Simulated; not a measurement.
V₃Ge (A15 (Cr3Si type), Pm-3n) at seven volumes, r²SCAN in a plane-wave PAW code, scaled uniformly. One row is withheld.

| V (Å³/atom) | P (GPa) |
|---|---|
| 12.078 | 22.59 |
| 12.476 | ? |
| 12.874 | 6.41 |
| 13.273 | 0.01 |
| 13.671 | -5.48 |
| 14.069 | -10.18 |
| 14.467 | -14.21 |

**Question.** Fit the shown pressures and predict the withheld one.

**Answer.** P = (3/2)B₀(x^(7/2) − x^(5/2))[1 + (3/4)(B′ − 4)(x − 1)] with x = (V₀/V)^(2/3). Least squares on the six rows gives V₀ = 13.273 Å³/atom, B₀ = 197 GPa, B′ = 4.12. At V = 12.476, x = 1.0421 and P = 13.86 GPa. The run itself gave 13.88 GPa.

The first step of the workflow began from a Materials Project structure, measured or hypothetical; the Crystallography Open Database files this formula in space group No. 223, but the cells were not matched. Whether it is the stable phase at ambient conditions was not checked. Symmetry was held in the r²SCAN relaxation; its stability against distortions is not shown here. Magnetic state: weakly ferromagnetic (0.90 μB per eight-atom cell at 13.273 Å³/atom), the only order run. Real V₃Ge is a superconductor without magnetic order; r²SCAN tends to overstate magnetism in such metals. Other orbital occupations within this spin state were not tried.

Potentials: the later of the program's two PAW sets.
